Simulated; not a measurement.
Monolayer Zr2CO2 (M2XT2 MXene (fcc sites)-type, P-3m1 in the vacuum cell, 5 atoms) under equal strain ε along x and y, atoms relaxed, the unnamed program at the PBE level (PAW). Strained cells keep size and symmetry, so buckling is not allowed; words on stability below refer to the unstrained layer.

| ε (%) | tension xx (N/m) | gap on the k-mesh (eV) |
|---|---|---|
| -4 | -15.86 | 0.60 |
| -2 | -7.39 | 0.80 |
| 0 | 0.00 | 0.97 |
| 2 | ? | ? |
| 4 | 11.81 | 1.21 |

### Question
Fit the shown tensions and predict the withheld one.

### Answer
A parabola gives σ = 0.01 + 345.8ε + (-1273)ε² N/m, whose slope estimates C11 + C12. At ε = 0.02 that is 6.42 N/m. The run itself gave 6.37 N/m.

### Question
Do the same for the gap, with a straight line.

### Answer
E_g = 0.93 + (7.51)ε eV gives 1.08 eV. The run gave 1.10 eV.

The layer was typed in or built on a layer type; whether it exists free-standing was not checked. The cell was relaxed with PBE under the symmetry of its start; whether a distortion lowers the energy is not shown. The run is not spin-polarised. Spin–orbit coupling is left out wherever it is not named.

Potentials: the later of the program's two PAW sets.
